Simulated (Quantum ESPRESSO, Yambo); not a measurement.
A free-standing CdI₂ monolayer (symmetry P-3m1, slab cell 16.4 Å high): one geometry, one set of PBEsol (pw.x of Quantum ESPRESSO, ONCV potentials, no spin-orbit coupling) orbitals, self-energies from Yambo (6×6×1 Γ-centred k mesh, bands 5 to 126 and a 6 Ry block in the screening, 126 bands in G with the Bruneval-Gonze terminator, plasmon pole fitted at 27.2 eV, slab-truncated Coulomb interaction, stochastic integration of W near q = 0).

```json
[
 {"level": "PBEsol (Quantum ESPRESSO)", "gap Γ → M (eV)": "2.46", "direct gap at M (eV)": "2.67"},
 {"level": "exchange only (Hartree-Fock self-energy on PBEsol orbitals)", "gap Γ → M (eV)": "[?]", "direct gap at M (eV)": "[?]"},
 {"level": "G0W0@PBEsol, plasmon pole", "gap Γ → M (eV)": "4.53", "direct gap at M (eV)": "4.78"}
]
```

**Question.** Some entries are withheld; supply them.

**Answer.** 
- exchange only (Hartree-Fock self-energy on PBEsol orbitals), gap Γ → M (eV): 8.99
- exchange only (Hartree-Fock self-energy on PBEsol orbitals), direct gap at M (eV): 9.32

Bare exchange has no screening and gives the widest gap.

Nearest settings tried, and what they do to the gap: 82 bands in W, 82 bands in G: +62 meV; 5 Ry block (329 vectors against 463): -25 meV. Not varied: mesh, cell height. So the settings aren't converged at that level.

Geometry relaxed with PBEsol; primitive cell a = b = 4.2207 Å, c = 16.4000 Å, α = β = 90.00°, γ = 120.00°.

This is a model layer cut from the bulk structure; whether it is stable on its own was not checked.
